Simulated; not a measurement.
PbI2:
```yaml
crystal:
  lattice:
    - [4.59404, 0.00000, 0.00000]
    - [-2.29702, 3.97855, 0.00000]
    - [0.00000, 0.00000, 7.12778]
  atoms:
    - { symbol: Pb, position: [0.00000, 0.00000, 0.00000] }
    - { symbol: I, position: [0.33333, 0.66667, 0.26242] }
    - { symbol: I, position: [0.66667, 0.33333, 0.73758] }
```

Relaxed with r²SCAN+D4. Special points in fractions of this cell's reciprocal vectors: Γ (0.000, 0.000, 0.000); M (0.500, 0.000, 0.000); K (0.333, 0.333, 0.000); A (0.000, 0.000, 0.500); L (0.500, 0.000, 0.500); H (0.333, 0.333, 0.500).

Q: List the band energies nearest the valence-band maximum at these points for r²SCAN+D4 with spin–orbit coupling (plane waves, PAW).

A: In eV from the valence-band maximum; about four levels below and three above (degenerate sets whole), none deeper than 8.9 eV; points with the same levels are listed once.

| k | below | above |
|---|---|---|
| Γ | -0.74 -0.74 -0.60 -0.60 | 1.95 1.95 3.47 3.47 |
| M | -0.93 -0.93 -0.37 -0.37 | 2.71 2.71 4.05 4.05 |
| K | -1.61 -1.61 -0.70 -0.70 | 3.66 3.66 4.76 4.76 |
| A | -0.59 -0.59 0.00 0.00 | 1.80 1.80 3.29 3.29 |
| L | -1.05 -1.05 -0.66 -0.66 | 2.95 2.95 3.95 3.95 |
| H | -0.89 -0.89 -0.15 -0.15 | 2.92 2.92 3.95 3.95 |

Space group P-3m1 (CdI2 type). Symmetry was held in the r²SCAN+D4 relaxation; of distortions, only those at the zone centre were tested.

Potentials: the later of the program's two PAW sets.
